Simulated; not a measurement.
Nb₃Ir:
```yaml
crystal:
  lattice:
    - [4.05674, 0.00000, 0.00000]
    - [0.00000, 4.05674, 0.00000]
    - [0.00000, 0.00000, 4.05674]
  atoms:
    - { symbol: Nb, position: [0.00000, 0.50000, 0.50000] }
    - { symbol: Nb, position: [0.50000, 0.50000, 0.00000] }
    - { symbol: Nb, position: [0.50000, 0.00000, 0.50000] }
    - { symbol: Ir, position: [0.00000, 0.00000, 0.00000] }
```

Relaxed with PBEsol. Special points in fractions of this cell's reciprocal vectors: Γ (0.000, 0.000, 0.000); X (0.000, 0.500, 0.000); M (0.500, 0.500, 0.000); R (0.500, 0.500, 0.500).

Question: List the band energies nearest the Fermi level at these points for plane-wave PAW PBEsol with spin–orbit coupling.

Answer: In eV from the Fermi level; about four levels below and three above (degenerate sets whole), none deeper than 8.9 eV; points with the same levels are listed once.

| k | below | above |
|---|---|---|
| Γ | -1.00 -1.00 -1.00 -1.00 -0.69 -0.69 | 1.43 1.43 1.43 1.43 |
| X | -1.67 -1.67 -1.43 -1.43 | 0.64 0.64 0.88 0.88 |
| M | -1.29 -1.29 -1.26 -1.26 | 1.28 1.28 1.37 1.37 |
| R | -0.20 -0.20 -0.20 -0.20 -0.11 -0.11 | 0.59 0.59 1.26 1.26 1.26 1.26 |

Space group Pm-3m (Cu3Au type). A made-up cell: these elements were put on the sites of a structure type; neither database checked (COD, Materials Project) lists it. COD files the formula under space group No. 223. Its standing as an ambient phase is unchecked. The PBEsol relaxation kept the symmetry of its start. At this level the phase is mechanically unstable. No spin polarisation was allowed.

Potentials: the earlier of the program's two PAW sets. The files were generated under PBE; for other functionals the program regenerates the frozen cores, and for LDA and PBEsol the local potential too.
